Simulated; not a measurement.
YbTl: what relativity and spin–orbit coupling change

```
Yb Tl
1.0
     3.85988    0.00000    0.00000
     0.00000    3.85988    0.00000
     0.00000    0.00000    3.85988
Yb Tl
1 1
Direct
  0.50000 0.50000 0.50000
  0.00000 0.00000 0.00000
```

Atom numbers follow the list: Yb1, Tl2.

The conventional cell has a = 3.860 Å, b = 3.860 Å, c = 3.860 Å, α = 90.00°, β = 90.00°, γ = 90.00°. Around Yb (atom 1) lie 8 Tl at 3.34 Å. Around Tl (atom 2) lie 8 Yb at 3.34 Å.

The cell is the one relaxed in the Materials Project (mp-11576), not relaxed further here; entries there can be hypothetical.

Semilocal functionals without a Hubbard term describe localised f shells poorly; where the shell is localised, the real material differs.

One fixed cell is solved with PBEsol by full-potential LAPW under different relativistic treatments. Pressure is positive in compression.

The runs use a Γ-centred 9×9×9 k mesh, Fermi–Dirac smearing of 0.05 eV, basis error target 0.25 meV/atom, no spin polarisation.

```tsv
setting	P (GPa)
scalar-relativistic	-2.81
non-relativistic	4.23
with spin–orbit coupling	-3.81
scalar-relativistic, point nuclei	-2.81
```

Timing: 4 timed runs behind this (inputs of 2 atoms) took 24 s to 7.1 min of wall time each, on one thread of Arm Neoverse V1 (where recorded). Some hosts were shared, so the times are rough. The program was a development build.
